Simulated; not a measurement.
K3V3O8:
```
CELL_PARAMETERS angstrom
      5.62913     0.00000     0.00000
     -2.81456     4.87497     0.00000
      0.00000     0.00000     7.37078
ATOMIC_POSITIONS crystal
  K  0.00000 0.00000 0.00000
  K  0.33333 0.66667 0.31515
  K  0.66667 0.33333 0.68485
  V  0.00000 0.00000 0.50000
  V  0.33333 0.66667 0.74209
  V  0.66667 0.33333 0.25791
  O  0.33333 0.66667 0.96543
  O  0.66667 0.33333 0.03457
  O  0.33251 0.16625 0.34046
  O  0.66749 0.83375 0.65954
  O  0.16625 0.33251 0.65954
  O  0.83375 0.66749 0.34046
  O  0.83375 0.16625 0.34046
  O  0.16625 0.83375 0.65954
```
The run started spin-polarised and ended ferromagnetic, with 2.0 μB per cell.

Relaxed with r²SCAN. Special points in fractions of this cell's reciprocal vectors: Γ (0.000, 0.000, 0.000); M (0.500, 0.000, 0.000); K (0.333, 0.333, 0.000); A (0.000, 0.000, 0.500); L (0.500, 0.000, 0.500); H (0.333, 0.333, 0.500).

Q: List the band energies nearest the valence-band maximum at these points for plane-wave PAW r²SCAN.

A: In eV from the valence-band maximum; about four levels below and three above (degenerate sets whole), none deeper than 8.9 eV; points with the same levels are listed once.

```tsv
k	below	above
Γ ↑	-2.54 -2.54 -2.36 -0.67 -0.67	0.70 1.71 1.71
M ↑	-2.69 -2.27 -0.51 -0.03	0.69 1.82 1.86
K ↑	-2.58 -2.58 -2.57 -0.24 -0.24	0.66 1.83 1.83
A ↑	-2.40 -2.40 -2.36 -0.59 -0.59	0.71 1.74 1.74
L ↑	-2.62 -2.47 -0.49 0.00	0.65 1.73 1.83
H ↑	-2.61 -2.61 -0.21 -0.21	0.66 1.86 1.86
Γ ↓	-2.56 -2.56 -2.53 -2.53 -2.36	1.13 1.13 1.77
M ↓	-3.06 -2.81 -2.71 -2.28	1.33 1.97 2.00
K ↓	-3.24 -3.24 -2.58 -2.58 -2.58	1.45 1.82 1.82
A ↓	-2.78 -2.37 -2.37 -2.36	1.23 1.23 1.77
L ↓	-2.99 -2.82 -2.63 -2.47	1.34 1.91 1.94
H ↓	-3.07 -2.76 -2.62 -2.62	1.49 1.81 1.81
```

Space group P-3m1. The first step of the workflow began from a Materials Project structure, measured or hypothetical; the Crystallography Open Database copy checked does not list it. Its standing as an ambient phase is unchecked. The cell was relaxed with r²SCAN under the symmetry of its start; its stability against distortions is not shown here. Magnetic state: ferromagnetic, the only order run, not a proven ground state. Other orbital occupations within this spin state were not tried. No Hubbard U is applied.

Potentials: the later of the program's two PAW sets.
